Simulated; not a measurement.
Clean, relaxed (111) surface of InP, space group Fm-3m (No. 225) (top face towards +c; atoms held fixed, by place in the list: 1, 2, 3):

```
CELL_PARAMETERS angstrom
3.86019 0.00000 0.00000
-1.93010 3.34302 0.00000
0.00000 0.00000 24.87958
ATOMIC_POSITIONS crystal
P 0.33333 0.66667 0.34165
In 0.66667 0.33333 0.40499
P 0.00000 0.00000 0.46833
In 0.33333 0.66667 0.53146
P 0.66667 0.33333 0.59525
In 0.00000 0.00000 0.65389
```

Computed with DFT PBEsol, scalar-relativistic, plane waves, PAW. Plane waves to 420 eV, a k mesh through Γ of 9×9×1 on the computed 6-atom cell and Gaussian smearing (0.10 eV); no spin polarisation. The cell repeats along c with a dipole correction in the vacuum.

E_ads counts from the clean slab and the free adsorbate (spin-polarised where it has unpaired electrons); negative means bound. With the adsorbate the cell is lengthened along c to keep the vacuum.

(1) Ag (atom) is put at the hollow (In-In-In) at (0.33, 0.67) site, one adsorbate per 12.9 Å². What structure does it relax to?

Each end is the local minimum or symmetric point that its start leads to. The slab is only 7.9 Å thick, so the energies aren't converged with thickness.

For at least one of the starts the bottom face's work function also shifts by over 0.1 eV: the slab is too thin to screen the adsorbate, so the work functions aren't converged with thickness.

The adsorbed runs have no spin polarisation, so weakly bound open-shell ends lie too high.

## Answers

(1) E_ads = -2.64 eV. Contacts: Ag–In 2.80 Å.

```
CELL_PARAMETERS angstrom
3.86019 0.00000 0.00000
-1.93010 3.34302 0.00000
0.00000 0.00000 26.87958
ATOMIC_POSITIONS crystal
P 0.33333 0.66667 0.31623
In 0.66667 0.33333 0.37485
P 0.00000 0.00000 0.43348
In 0.33333 0.66667 0.49155
P 0.66667 0.33333 0.55321
In 0.00000 0.00000 0.60703
Ag 0.33333 0.66667 0.67018
```

The reference crystal is the rock-salt form of InP, which isn't its usual structure.

Wall times, where recorded: PBEsol cell relaxation (2 atoms), 14 s on 2 threads; PBEsol relaxation (4 runs, 6 to 7 atoms), 20 s to 1.8 min each on 2 threads; PBEsol single point, 39 s on one thread. They ran on various Arm Neoverse and Intel Xeon processors (where recorded). Launch command of the longest: `dft run input.yaml --threads 2 --pin off --max-ram 5120MiB --backend cpu --events-out ev --progress --plain --runs-dir out`. Each time covers all that its run computed. Some hosts were shared with other jobs. The program was a development build.
